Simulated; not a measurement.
ThP: levels along high-symmetry lines

```yaml
crystal:
  lattice:
    - [0.00000, 2.93372, 2.93372]
    - [2.93372, 0.00000, 2.93372]
    - [2.93372, 2.93372, 0.00000]
  atoms:
    - { symbol: Th, position: [0.50000, 0.50000, 0.50000] }
    - { symbol: P, position: [0.00000, 0.00000, 0.00000] }
```

Atom numbers follow the list: Th1, P2.

Conventional cell: a = 5.867 Å, b = 5.867 Å, c = 5.867 Å, α = 90.00°, β = 90.00°, γ = 90.00°. Th (atom 1) has 6 P at 2.93 Å as nearest neighbours. Around P (atom 2) lie 6 Th at 2.93 Å.

The cell is the one relaxed in the Materials Project (mp-931), not relaxed further here; entries there can be hypothetical.

Spin–orbit coupling is left out, though it moves levels of the heavy atoms by tenths of an eV or more.

These are results of DFT, PBEsol, all-electron LAPW, scalar-relativistic, not measurements.

Settings: a Γ-centred 11×11×11 k mesh, Fermi–Dirac smearing of 0.08 eV, basis error target 0.5 meV/atom, no spin polarisation.

Points in fractions of the reciprocal vectors of this cell: Γ (0, 0, 0), X (0.5, 0, 0.5), U (0.625, 0.25, 0.625), K (0.375, 0.375, 0.75), L (0.5, 0.5, 0.5), W (0.5, 0.25, 0.75). The path joins them by straight lines in the order Γ–X–U–K–Γ–L–W–X; legs that retrace an earlier one aren't tabulated. Energies are in eV from the Fermi level.

Question: List the levels at U between -8 and 1 eV.

Answer: -3.28, -2.44, -2.11, -0.46.

Question: List the levels at W between -8 and 1 eV.

Answer: -3.51, -2.24 (×2), 0.59 (×2).

Question: List the levels at X between -8 and 1 eV.

Answer: -2.00, -1.86, -1.53 (×2).

Question: What is the band gap?

Answer: none: with an odd electron count and no spin polarisation the bands can't all be full, a metal in this set-up (spin order or a larger cell could open a gap).

Time and hardware: a run of the calculation behind this (2 atoms in its input) took 17 s of wall time on one thread (processor not recorded). The program was a development build.
